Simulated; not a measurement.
Input file for the program:

Input:
```yaml
crystal:
  lattice:
    - [2.7290103114, 1.5755948379, 4.5335394304]
    - [-2.7290103114, 1.5755948379, 4.5335394304]
    - [0.0, -3.1511896758, 4.5335394304]
  atoms:
    - { symbol: Ca, position: [0.2787782211, 0.2787782211, 0.2787782211] }
    - { symbol: Ca, position: [0.7787782211, 0.7787782211, 0.7787782211] }
    - { symbol: Ti, position: [0.0178199435, 0.0178199435, 0.0178199435] }
    - { symbol: Ti, position: [0.5178199435, 0.5178199435, 0.5178199435] }
    - { symbol: O, position: [0.7484520356, 0.1802448447, 0.3249949552] }
    - { symbol: O, position: [0.3249949552, 0.7484520356, 0.1802448447] }
    - { symbol: O, position: [0.1802448447, 0.3249949552, 0.7484520356] }
    - { symbol: O, position: [0.8249949552, 0.6802448447, 0.2484520356] }
    - { symbol: O, position: [0.2484520356, 0.8249949552, 0.6802448447] }
    - { symbol: O, position: [0.6802448447, 0.2484520356, 0.8249949552] }
kpoints:
  mp_grid: { grid: [6, 6, 6] }
  band_path:
    path:
      - [[0.0, 0.0, 0.0], [0.5, 0.5, 0.5], [0.7528097589, 0.2471902411, 0.5]]  # Γ-T-H_2
      - [[0.5, -0.2471902411, 0.2471902411], [0.5, 0.0, 0.0], [0.0, 0.0, 0.0], [0.3735951205, -0.3735951205, 0.0]]  # H_0-L-Γ-S_0
      - [[0.6264048795, 0.0, 0.3735951205], [0.5, 0.0, 0.5], [0.0, 0.0, 0.0]]  # S_2-F-Γ
      - [VBM, CBM]
    npoints: 16
basis: { xc_grid: 2 }
hamiltonian:
  xc: pbe
  pseudopotentials: { kind: paw }
scf:
  n_extra_bands: 20
  convergence: { dr2_threshold: 0.0000000001 }
  occupations: { method: fixed }
checkpoint: { write: static.run }
output:
  forces: true
  stress: true
  eigenvalues: true
  cutoff_correction: 700 eV
  dos:
    e_range: [-15.0, 12.0]
    de: 0.05
    nscf_kmesh: { grid: [10, 10, 10] }
    projected: { site_lists: { cell: [Ca, O, Ti] } }
```

Output (shortened):

```
Pseudopotential: Ca, paw, valence charge 10
Pseudopotential: Ti, paw, valence charge 12
Pseudopotential: O, paw, valence charge 6
Functional definition: PBE
Crystal: 10 atoms, lattice volume = 116.960 Å³
Basis set: ecut = 420 eV, 2265 PW (Γ), exchange–correlation on 80×80×80 points (8 copies of the dense FFT grid, shifted against one another)
Bands: 60, of which v1, the nominal top of the filled ones, is band 40 counted from 1 (39 counted from 0)
Symmetry: 6 space group operations
Space group: R3c (ITA 161), of the structure as read, at distance tolerance 4.9e-5 Å
k-points: 32 of 216 (time reversal used)
SCF iter   1: F=—  HF=-12054.247453 eV  |F-HF|=—  |Δ(HF+E_count)|=         —  Δρ=1.73e-3  dr2=2.27e-3  ethr=1.77e-3  ⟨swp⟩=5.0  Hψ=6944  notcnv=0  defer=554
preconditioner: auto → Resta (q_TF=auto, 2.561 Å⁻¹)
SCF iter   2: F=—  HF=-12054.247486 eV  |F-HF|=—  |Δ(HF+E_count)|=   3.37e-5  Δρ=1.17e-3  dr2=1.11e-3  ethr=2.84e-6  ⟨swp⟩=2.2  Hψ=3010  notcnv=0  defer=574
SCF iter   3: F=—  HF=-12054.247577 eV  |F-HF|=—  |Δ(HF+E_count)|=   9.09e-5  Δρ=5.66e-4  dr2=1.19e-4  ethr=1.39e-6  ⟨swp⟩=2.0  Hψ=2114  notcnv=0  defer=576
SCF iter   4: F=—  HF=-12054.247945 eV  |F-HF|=—  |Δ(HF+E_count)|=   3.68e-4  Δρ=1.25e-4  dr2=1.53e-5  ethr=1.49e-7  ⟨swp⟩=2.0  Hψ=2436  notcnv=0  defer=464
SCF iter   5: F=—  HF=-12054.247940 eV  |F-HF|=—  |Δ(HF+E_count)|=   5.48e-6  Δρ=2.82e-5  dr2=6.89e-7  ethr=1.91e-8  ⟨swp⟩=2.5  Hψ=2496  notcnv=0  defer=445
SCF iter   6: F=—  HF=-12054.247937 eV  |F-HF|=—  |Δ(HF+E_count)|=   3.43e-6  Δρ=1.07e-5  dr2=1.19e-7  ethr=8.62e-10  ⟨swp⟩=2.0  Hψ=2437  notcnv=0  defer=444
SCF iter   7: F=—  HF=-12054.247937 eV  |F-HF|=—  |Δ(HF+E_count)|=   2.99e-9  Δρ=1.92e-6  dr2=4.52e-9  ethr=1.48e-10  ⟨swp⟩=2.0  Hψ=1983  notcnv=0  defer=444
SCF iter   8: F=-12054.247937 eV  HF=-12054.247937 eV  |F-HF|=1.33e-10  |Δ(HF+E_count)|=   1.86e-9  Δρ=3.44e-7  dr2=9.91e-11  ethr=1.00e-12  ⟨swp⟩=11.6  Hψ=12542  notcnv=0
SCF 1 converged in 8 iterations: F = -12054.247937 eV  dr2 = 9.91e-11
NSCF: frozen V_eff on 32 k-points
NSCF: frozen V_eff on 32 k-points
NSCF: frozen V_eff on 32 k-points
NSCF: frozen V_eff on 32 k-points
NSCF: frozen V_eff on 20 k-points
NSCF: frozen V_eff on 5 k-points
NSCF: frozen V_eff on 15 k-points
NSCF: frozen V_eff on 9 k-points
NSCF: frozen V_eff on 10 k-points
NSCF: frozen V_eff on 4 k-points
NSCF: frozen V_eff on 10 k-points
NSCF: frozen V_eff on 4 k-points
NSCF: frozen V_eff on 132 k-points
NSCF: frozen V_eff on 116 k-points
SCF converged after 8 iterations
Free energy (F): -12054.247937 eV
Harris-Foulkes:  -12054.247937 eV  (|F-HF|=1.33e-10)
Internal energy: -12054.247937 eV  (E = F + TS)
E sigma→0 (E₀):  -12054.247937 eV
Estimated correction to a cutoff of 700 eV: -0.038770 eV
Fermi energy:    8.430804 eV
--- Per-component energies (eV) ---
  E_band       = -580.189689
  E_kinetic    = 2157.751281
  E_local      = -4923.688970  (includes V_loc(G=0)·N_el)
  E_nonlocal   = 419.603523
  E_hartree    = 1801.670077
  E_xc         = -919.207503
  E_vxc        = -1160.592732  (∫ρ·V_xc dr)
  E_paw        = -4754.953735  (= ΣΔE_a)
  E_vpaw       = -676.617597  (= ΣTr[D̂ρ^β])
  E_aug_tail   = 0.014546  (compensation charges beyond the density's cutoff)
  E_ewald      = -5835.437154
  E_smearing   =  0.000000  (= −TS)
  E_closure    = 0.000000  (closes the sum)
  Σ components = -12054.247937   (vs F -12054.247937, Δ=0.00e0)
  [band-id]    e_kinetic+e_local+e_nonlocal+2·e_hartree+e_vxc+e_vpaw+e_augmentation_tail = -580.189797   (vs E_band -580.189689, Δ=-1.08e-4)
--- Forces (eV/Å), atoms counted from 1 ---
  atom   1  Ca     0.00000000     0.00000000     0.00016952
  atom   2  Ca     0.00000000     0.00000000     0.00016952
  atom   3  Ti     0.00000000     0.00000000    -0.00063299
  atom   4  Ti     0.00000000     0.00000000    -0.00063299
  atom   5  O     -0.00072030    -0.00119796     0.00015318
  atom   6  O      0.00139762    -0.00002482     0.00015318
  atom   7  O     -0.00067732     0.00122278     0.00015318
  atom   8  O      0.00067732     0.00122278     0.00015318
  atom   9  O     -0.00139762    -0.00002482     0.00015318
  atom  10  O      0.00072030    -0.00119796     0.00015318
  max |Σ_I F_I| component: 7.87e-6 eV/Å
--- Stress (GPa, compression-positive) ---
        0.007459       0.000000       0.000000
        0.000000       0.007459       0.000000
        0.000000       0.000000      -0.001588
  P = ⅓ Tr σ = 0.0044 GPa (0.044 kbar)
--- Band table (eV; the first three rows and the last of 32) ---
  k-point 0: bands = ["-47.5373", "-47.5329", "-29.4838", "-29.4620", "-23.8660", "-23.8660", "-23.8490", "-23.8073", "-23.8073", "-23.7901", "-10.7325", "-10.7325", "-10.6903", "-10.5518", "-10.5399", "-10.5399", "-8.5172", "-7.4328", "-7.4328", "-7.1381", …
  k-point 1: bands = ["-47.5370", "-47.5332", "-29.4824", "-29.4634", "-23.8626", "-23.8622", "-23.8450", "-23.8113", "-23.8112", "-23.7940", "-10.7442", "-10.7278", "-10.6701", "-10.6154", "-10.5588", "-10.5337", "-8.3677", "-7.4240", "-7.4133", "-7.1964", …
  k-point 2: bands = ["-47.5361", "-47.5340", "-29.4785", "-29.4674", "-23.8524", "-23.8515", "-23.8340", "-23.8222", "-23.8221", "-23.8046", "-10.7575", "-10.7280", "-10.6811", "-10.6382", "-10.6016", "-10.5571", "-8.0180", "-7.4104", "-7.3657", "-7.3215", …
  k-point 31: bands = ["-47.5350", "-47.5350", "-29.4729", "-29.4729", "-23.8369", "-23.8369", "-23.8369", "-23.8369", "-23.8196", "-23.8196", "-10.6951", "-10.6951", "-10.6493", "-10.6493", "-10.6493", "-10.6493", "-7.7464", "-7.7464", "-7.2494", "-7.2494", …
```

Cost: roughly 110 core-seconds on shared cores.

The start of the workflow was typed in or built on a structure type; neither database checked (COD, Materials Project) lists it. COD files the formula under space group No. 11, 62, 65, 140, 221, so this cell is another polymorph or a model. Whether it is the stable phase at ambient conditions was not checked. Symmetry was held in the PBE relaxation; its stability against distortions is not shown here. No spin polarisation was allowed.

Potentials: the later of the program's two PAW sets.

The program is a plane-wave DFT code.
